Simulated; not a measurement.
An unnamed-code run. Input:

Unnamed-code input:
```yaml
crystal:
  lattice:
    - [4.6102284705, 0.0, 0.0]
    - [-2.3051142352, 3.9925749727, 0.0]
    - [0.0, 0.0, 7.4963478342]
  atoms:
    - { symbol: Mg, position: [0.3333333333, 0.6666666667, 0.9967042981] }
    - { symbol: Mg, position: [0.6666666667, 0.3333333333, 0.4967042981] }
    - { symbol: Te, position: [0.3333333333, 0.6666666667, 0.3732957019] }
    - { symbol: Te, position: [0.6666666667, 0.3333333333, 0.8732957019] }
kpoints:
  mp_grid: { grid: [7, 7, 4] }
basis: { xc_grid: 2 }
hamiltonian:
  xc: pbe
  pseudopotentials: { paw: { folder: ./paw }, kind: paw }
scf:
  occupations: { method: gaussian, width: 0.01 }
relax:
  f_tol: 0.01
  max_steps: 60
  cell: { stress_tol: 0.008 }
output: { eigenvalues: true }
```

Output (shortened):

```
Relaxation: its limit of steps is 60 (relax.max_steps)
Pseudopotentials: kind: paw
Pseudopotential: Mg, paw, valence charge 10
Pseudopotential: Te, paw, valence charge 16
Functional definition: PBE
Crystal: 4 atoms, lattice volume = 137.983 Å³
Basis set: ecut = 420 eV, 2731 PW (Γ), exchange–correlation on 64×64×108 points (8 copies of the dense FFT grid, shifted against one another)
Bands: 32, of which v1, the nominal top of the filled ones, is band 26 counted from 1 (25 counted from 0)
Symmetry: 12 space group operations
Space group: P63mc (ITA 186), of the structure as read, at distance tolerance 5.2e-5 Å
k-points: 24 of 196 (time reversal used)
Initial density: superposition of atomic densities (chi_scale 0.1, normalization cell, long waves kept (reshape's long-wave potential 0.00 eV rms))
Initial wavefunctions: pseudopotential atomic-orbital guess
Eigensolver: davidson
Functional: x = pbe(κ = 0.804, μ = 0.2195149727645171), c = pbe(β = 0.06672455060314922)
SCF iter   1: F=—  HF=-17811.249166 eV  |F-HF|=—  |Δ(HF+E_count)|=         —  Δρ=2.69e-2  dr2=6.97e-1  ethr=3.10e-3  ⟨swp⟩=9.1  Hψ=4173  notcnv=0
all-band conjugate gradients solve this SCF's bands
preconditioner: auto → Resta (q_TF=auto, 2.319 Å⁻¹)
SCF iter   2: F=—  HF=-17811.195008 eV  |F-HF|=—  |Δ(HF+E_count)|=   5.42e-2  Δρ=1.39e-2  dr2=2.23e-1  ethr=1.34e-3  ⟨swp⟩=3.0  Hψ=1555  notcnv=0  defer=39
SCF iter   3: F=—  HF=-17811.234468 eV  |F-HF|=—  |Δ(HF+E_count)|=   3.95e-2  Δρ=2.64e-3  dr2=1.40e-2  ethr=4.29e-4  ⟨swp⟩=2.1  Hψ=984  notcnv=0  defer=39
SCF iter   4: F=—  HF=-17811.239622 eV  |F-HF|=—  |Δ(HF+E_count)|=   5.15e-3  Δρ=6.32e-4  dr2=7.33e-4  ethr=2.69e-5  ⟨swp⟩=2.6  Hψ=1048  notcnv=0  defer=39
SCF iter   5: F=—  HF=-17811.240803 eV  |F-HF|=—  |Δ(HF+E_count)|=   1.18e-3  Δρ=3.84e-4  dr2=1.38e-4  ethr=1.41e-6  ⟨swp⟩=2.3  Hψ=1473  notcnv=0  defer=39
SCF iter   6: F=—  HF=-17811.240897 eV  |F-HF|=—  |Δ(HF+E_count)|=   9.42e-5  Δρ=1.07e-4  dr2=1.93e-5  ethr=2.66e-7  ⟨swp⟩=2.0  Hψ=1450  notcnv=0  defer=39
SCF iter   7: F=—  HF=-17811.240971 eV  |F-HF|=—  |Δ(HF+E_count)|=   7.32e-5  Δρ=5.35e-5  dr2=1.71e-6  ethr=3.72e-8  ⟨swp⟩=2.0  Hψ=1473  notcnv=0  defer=39
SCF iter   8: F=-17811.240970 eV  HF=-17811.240970 eV  |F-HF|=1.98e-7  |Δ(HF+E_count)|=   3.74e-7  Δρ=5.91e-6  dr2=5.91e-8  ethr=1.92e-10  ⟨swp⟩=11.6  Hψ=4688  notcnv=0
SCF 1 converged in 8 iterations: F = -17811.240970 eV  dr2 = 5.91e-8
relax step   1: F+E_penalty+E_count = -17811.24097033 eV  Δ(F+E_penalty+E_count) = +0.000e0 eV  max|allowed force component| = 3.042e-4 eV/Å  Δτ_max = 0.0000 Å  P = -0.009 GPa  Ω = 137.983 Å³  (8 SCF iters, dr2 threshold 1.00e-7 eV, accepted)
density extrapolation: transplant  |δρ|_rms = 2.378e-2 e/Å³  SAD shift = 1.578e-3 e/Å³
Crystal: 4 atoms, lattice volume = 137.932 Å³
Initial density: handed on by an earlier stage of this run
Initial wavefunctions: those handed on with the density
iter 1 solved again at ethr=2.23e-9 eV; its pass at ethr=3.10e-3 eV (dr2=1.16e-6 eV) is discarded
SCF iter   1: F=—  HF=-17811.240974 eV  |F-HF|=—  |Δ(HF+E_count)|=         —  Δρ=3.11e-5  dr2=1.36e-6  ethr=2.23e-9  ⟨swp⟩=3.0  Hψ=4723  notcnv=0
preconditioner: auto → Resta (q_TF=auto, 2.319 Å⁻¹)
SCF iter   2: F=—  HF=-17811.240980 eV  |F-HF|=—  |Δ(HF+E_count)|=   6.30e-6  Δρ=1.81e-5  dr2=5.30e-7  ethr=2.23e-9  ⟨swp⟩=2.0  Hψ=967  notcnv=0
SCF iter   3: F=—  HF=-17811.240981 eV  |F-HF|=—  |Δ(HF+E_count)|=   1.94e-7  Δρ=2.87e-6  dr2=2.18e-8  ethr=1.02e-9  ⟨swp⟩=2.0  Hψ=960  notcnv=0
SCF iter   4: F=—  HF=-17811.240981 eV  |F-HF|=—  |Δ(HF+E_count)|=   2.84e-8  Δρ=1.03e-6  dr2=2.53e-9  ethr=4.19e-11  ⟨swp⟩=2.0  Hψ=1343  notcnv=0
SCF iter   5: F=-17811.240981 eV  HF=-17811.240981 eV  |F-HF|=3.82e-10  |Δ(HF+E_count)|=   4.99e-9  Δρ=2.70e-7  dr2=1.38e-10  ethr=1.65e-12  ⟨swp⟩=5.5  Hψ=3071  notcnv=0
SCF 2 converged in 5 iterations: F = -17811.240981 eV  dr2 = 1.38e-10
relax step   2: F+E_penalty+E_count = -17811.24098065 eV  Δ(F+E_penalty+E_count) = -1.032e-5 eV  max|allowed force component| = 2.241e-4 eV/Å  Δτ_max = 0.0004 Å  P = +0.003 GPa  Ω = 137.932 Å³  energy of the carried Pulay correction = +3.700e-6 eV  (5 SCF iters, dr2 threshold 8.56e-10 eV, accepted)
Crystal: 4 atoms, lattice volume = 137.932 Å³
Initial wavefunctions: pseudopotential atomic-orbital guess (no wavefunctions were taken with the density)
iter 1 solved again at ethr=9.62e-7 eV; its pass at ethr=3.10e-3 eV (dr2=5.00e-4 eV) is discarded
SCF iter   1: F=—  HF=-17811.240720 eV  |F-HF|=—  |Δ(HF+E_count)|=         —  Δρ=6.23e-5  dr2=1.15e-7  ethr=9.62e-7  ⟨swp⟩=3.3  Hψ=6091  notcnv=0
preconditioner: auto → Resta (q_TF=auto, 2.319 Å⁻¹)
SCF iter   2: F=—  HF=-17811.240912 eV  |F-HF|=—  |Δ(HF+E_count)|=   1.92e-4  Δρ=3.14e-5  dr2=2.84e-8  ethr=2.21e-10  ⟨swp⟩=3.8  Hψ=1948  notcnv=0
SCF iter   3: F=—  HF=-17811.240978 eV  |F-HF|=—  |Δ(HF+E_count)|=   6.59e-5  Δρ=1.62e-6  dr2=3.42e-10  ethr=5.46e-11  ⟨swp⟩=2.0  Hψ=958  notcnv=0
SCF iter   4: F=—  HF=-17811.240979 eV  |F-HF|=—  |Δ(HF+E_count)|=   1.45e-7  Δρ=2.38e-7  dr2=3.21e-11  ethr=1.00e-12  ⟨swp⟩=2.0  Hψ=1392  notcnv=0
SCF iter   5: F=—  HF=-17811.240979 eV  |F-HF|=—  |Δ(HF+E_count)|=   1.16e-9  Δρ=7.62e-8  dr2=7.16e-12  ethr=1.00e-12  ⟨swp⟩=1.0  Hψ=768  notcnv=0
SCF iter   6: F=-17811.240979 eV  HF=-17811.240979 eV  |F-HF|=0.00e0  |Δ(HF+E_count)|=  7.28e-12  Δρ=1.71e-8  dr2=4.01e-13  ethr=1.00e-12  ⟨swp⟩=5.9  Hψ=3922  notcnv=0
SCF 3 converged in 6 iterations: F = -17811.240979 eV  dr2 = 4.01e-13
relax step   3: F+E_penalty+E_count = -17811.24097855 eV  Δ(F+E_penalty+E_count) = +2.101e-6 eV  max|allowed force component| = 2.232e-4 eV/Å  Δτ_max = 0.0000 Å  P = +0.003 GPa  Ω = 137.932 Å³  stress off target by 6.48e-3 GPa  SCF on the basis re-selected at this cell (its energy is not comparable with the rows above)  (6 SCF iters)
basis re-selected at this cell: Δ(F+E_penalty+E_count) = +2.101e-6 eV, ΔP =  0.000 GPa vs the last step
the relaxation is at rest under the 12 symmetry operations that the run kept from its start: a minimum is not shown …
SCF converged after 6 iterations
Stability not checked (too_few_readings)
Free energy (F): -17811.240979 eV
Harris-Foulkes:  -17811.240979 eV  (|F-HF|=0.00e0)
Internal energy: -17811.240979 eV  (E = F + TS)
E sigma→0 (E₀):  -17811.240979 eV
Fermi energy:    5.287503 eV
--- Per-component energies (eV) ---
  E_band       = -1347.710337
  E_kinetic    = 484.247517
  E_local      = -7606.943985  (includes V_loc(G=0)·N_el)
  E_nonlocal   = 525.990829
  E_hartree    = 3206.130463
  E_xc         = -296.063007
  E_vxc        = -269.952364  (∫ρ·V_xc dr)
  E_paw        = -9952.335832  (= ΣΔE_a)
  E_vpaw       = -893.313152  (= ΣTr[D̂ρ^β])
  E_aug_tail   = -0.000130  (compensation charges beyond the density's cutoff)
  E_ewald      = -4172.266833
  E_smearing   =  0.000000  (= −TS)
  E_closure    = 0.000000  (closes the sum)
  Σ components = -17811.240979   (vs F -17811.240979, Δ=0.00e0)
  [band-id]    e_kinetic+e_local+e_nonlocal+2·e_hartree+e_vxc+e_vpaw+e_augmentation_tail = -1347.710359   (vs E_band -1347.710337, Δ=-2.18e-5)
--- Forces (eV/Å), atoms counted from 1 ---
  atom   1  Mg     0.00000000     0.00000000     0.00022337
  atom   2  Mg     0.00000000     0.00000000     0.00022337
  atom   3  Te     0.00000000     0.00000000    -0.00022295
  atom   4  Te     0.00000000     0.00000000    -0.00022295
  max |Σ_I F_I| component: 8.46e-7 eV/Å
--- Stress (GPa, compression-positive) ---
        0.001314       0.000000       0.000000
        0.000000       0.001314       0.000000
        0.000000       0.000000       0.006476
  P = ⅓ Tr σ = 0.0030 GPa (0.030 kbar)
  The stress holds the Pulay correction. Without it, at fixed plane waves, as pw.x and ABINIT print it: P = -0.0085 GPa
  The stress includes an estimate of the error left by incomplete SCF convergence (largest component 0.0000 GPa).
--- Band table (eV; the first three rows and the last of 24) ---
  k-point 0: bands = ["-71.0491", "-71.0491", "-37.8044", "-37.8043", "-37.8033", "-37.8033", "-37.8033", "-37.8033", "-30.9740", "-30.9738", "-30.9736", "-30.9736", "-30.9736", "-30.9736", "-30.9665", "-30.9665", "-30.9662", "-30.9662", "-6.0398", "-5.4692", "0.9542", "3.6275", "3.6275", "4.0934", "4.0934", "4.1030", "6.4721", "7.0390", "9.3725", "9.3725", "9.7336", "10.3264"]
  k-point 1: bands = ["-71.0491", "-71.0491", "-37.8044", "-37.8043", "-37.8033", "-37.8033", "-37.8033", "-37.8033", "-30.9740", "-30.9738", "-30.9736", "-30.9736", "-30.9736", "-30.9736", "-30.9664", "-30.9664", "-30.9662", "-30.9662", "-5.9669", "-5.5657", "1.2801", "3.3279", "3.6898", "3.6898", "4.0185", "4.0185", "7.1629", "7.1871", "9.4084", "9.4084", "9.4909", "10.0481"]
  k-point 2: bands = ["-71.0491", "-71.0491", "-37.8043", "-37.8043", "-37.8033", "-37.8033", "-37.8033", "-37.8033", "-30.9739", "-30.9739", "-30.9736", "-30.9736", "-30.9736", "-30.9736", "-30.9663", "-30.9663", "-30.9663", "-30.9663", "-5.7778", "-5.7778", "2.1559", "2.1559", "3.8479", "3.8479", "3.8479", "3.8479", "7.4931", "7.4931", "9.6287", "9.6287", "9.6287", "9.6287"]
  k-point 23: bands = ["-71.0491", "-71.0491", "-37.8043", "-37.8043", "-37.8034", "-37.8034", "-37.8034", "-37.8034", "-30.9740", "-30.9740", "-30.9735", "-30.9735", "-30.9733", "-30.9733", "-30.9663", "-30.9663", "-30.9662", "-30.9662", "-5.3504", "-5.3504", "1.2226", "1.2226", "2.3771", "2.3771", "3.4729", "3.4729", "7.9541", "7.9541", "9.3187", "9.3187", "10.3163", "10.3163"]
  band table: 32 of 32 bands, residual norms ≤ 1.0e-3 eV
--- Relaxed structure (2 steps of the walk, 2 accepted, 1 SCFs on fresh bases) ---
  F+E_penalty+E_count = -17811.24097855 eV   max|allowed force component| = 2.232e-4 eV/Å   (the final SCF, on the basis selected at the relaxed cell)
to start a new deck from the relaxed geometry:
  cell:  # Å, volume = 137.9322 Å³
    - [4.608740085768553, -2.8858328307128722e-11, 0.0]
    - [-2.3043700428592846, 3.9912859937296683, 0.0]
    - [0.0, 0.0, 7.498434944653205]
  atoms:
    - { symbol: Mg, position: [0.33333333333333337, 0.6666666666666665, 0.9967534243581064] }
    - { symbol: Mg, position: [0.6666666666666667, 0.33333333333333326, 0.4967534243581063] }
    - { symbol: Te, position: [0.33333333333333337, 0.6666666666666665, 0.3732465756418938] }
    - { symbol: Te, position: [0.6666666666666667, 0.33333333333333326, 0.8732465756418939] }
```

Cost: about 27 core-seconds (a rough figure) on shared cores.

Space group P6_3mc (wurtzite). The cell was relaxed with PBE under the symmetry of its start. Spin–orbit coupling is left out wherever it is not named.

Potentials: the earlier of the program's two PAW sets.

The unnamed code is a plane-wave DFT program.
